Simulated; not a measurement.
Problem. LaGa2 in space group P6/mmm (No. 191; La on 1a, Ga on 2d) is relaxed with the unnamed program at the r²SCAN level (PAW). What lattice parameters of the conventional cell result?

Solution. a = 4.295 Å, c = 4.492 Å.

The first step of the workflow began from a Materials Project structure, measured or hypothetical; the Crystallography Open Database files this formula in space group No. 191, but the cells were not matched. Its standing as an ambient phase is unchecked. The r²SCAN relaxation kept the symmetry of its start; its stability against distortions is not shown here. Axis ratios of metals converge slowly with the k-mesh, so a and c are less sure than the volume. Scalar-relativistic: spin–orbit coupling is off unless named, which matters more the heavier the elements.

Potentials: the later of the program's two PAW sets.
